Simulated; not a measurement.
An input and the part of its output that reports the observables at the nuclei.

The cell is a computed structure from the Materials Project (it need not be an observed phase), atoms as given.

```yaml
crystal:
  lattice:
    - [6.7862816784, -5.23622914, 0.0]
    - [6.7862816784, 5.23622914, 0.0]
    - [-0.0665637268, 0.0, 6.8441499403]
  atoms:
    - { symbol: Sr, position: [0.74812861, 0.00700458, 0.46171093] }
    - { symbol: Sr, position: [0.99299542, 0.25187139, 0.03828907] }
    - { symbol: Sr, position: [0.25187139, 0.99299542, 0.53828907] }
    - { symbol: Sr, position: [0.00700458, 0.74812861, 0.96171093] }
    - { symbol: Sr, position: [0.59816958, 0.40183042, 0.75] }
    - { symbol: Sr, position: [0.40183042, 0.59816958, 0.25] }
    - { symbol: Al, position: [0.58165913, 0.82815881, 0.91854896] }
    - { symbol: Al, position: [0.17184119, 0.41834087, 0.58145104] }
    - { symbol: Al, position: [0.41834087, 0.17184119, 0.08145104] }
    - { symbol: Al, position: [0.82815881, 0.58165913, 0.41854896] }
    - { symbol: As, position: [0.7073947, 0.05894702, 0.97560913] }
    - { symbol: As, position: [0.94105298, 0.2926053, 0.52439087] }
    - { symbol: As, position: [0.2926053, 0.94105298, 0.02439087] }
    - { symbol: As, position: [0.05894702, 0.7073947, 0.47560913] }
    - { symbol: As, position: [0.57758204, 0.74102011, 0.57487078] }
    - { symbol: As, position: [0.25897989, 0.42241796, 0.92512922] }
    - { symbol: As, position: [0.42241796, 0.25897989, 0.42512922] }
    - { symbol: As, position: [0.74102011, 0.57758204, 0.07487078] }
kpoints:
  mp_grid: { grid: [4, 4, 4] }
scf:
  occupations: { method: fermi_dirac, width: 0.02 }
hamiltonian:
  xc: r2scan
  pseudopotentials: { kind: paw }
output:
  forces: true
  stress: true
  populations: true
  efg:
    quadrupole_moments_barn: { Sr: 0.305, Al: 0.1466, As: 0.311 }
    contact_densities: true
```

```sh
dft run input.yaml --threads 1 --pin off --max-ram 2560MiB --backend cpu --events-out ev --progress --plain --runs-dir out
```

Of the output, the block on the nuclei alone is shown; the set-up, the SCF iterations, energies, forces and stress are cut. One atom of each set with nearly equal values is shown.

```
--- PAW observables at the nuclei: V_zz in 10²¹ V/m², potentials from the cell's mean, atoms counted from 1 ---
  atom   1  Sr V_zz =    +3.741727   η = 0.4272   by run symmetry: allowed   C_q = +27.5947 MHz
            electrostatic potential = -5507.104605 V   contact ρ = 400759.441037 e/Å³
  atom   5  Sr V_zz =    -2.505320   η = 0.6404   by run symmetry: allowed   C_q = -18.4764 MHz
            electrostatic potential = -5507.710213 V   contact ρ = 400760.939125 e/Å³
  atom   7  Al V_zz =    +0.446942   η = 0.5805   by run symmetry: allowed   C_q = +1.5843 MHz
            electrostatic potential = -1227.681245 V   contact ρ = 10066.111802 e/Å³
  atom  11  As V_zz =    -6.429854   η = 0.2850   by run symmetry: allowed   C_q = -48.3522 MHz
            electrostatic potential = -4515.171312 V   contact ρ = 235285.318365 e/Å³
  atom  15  As V_zz =    +9.046119   η = 0.6898   by run symmetry: allowed   C_q = +68.0263 MHz
            electrostatic potential = -4515.463579 V   contact ρ = 235284.149183 e/Å³
```

Hardware: 1 thread of Arm Neoverse V1 (aarch64; 8 cores open to the job, memory cap 2.5 GiB, no GPU), a shared host with a load of 0.5 a core. Wall time 4.3 min, CPU time 4.3 min, peak memory 2.1 GiB.

Without spin–orbit coupling (the program notes it for Sr) the gradients can shift by some per cent, and by up to a factor of two, as the program warns. With these PAW files V_zz is typically within 2 to 3 % of all-electron values, but misses above 10 % occur on Al.
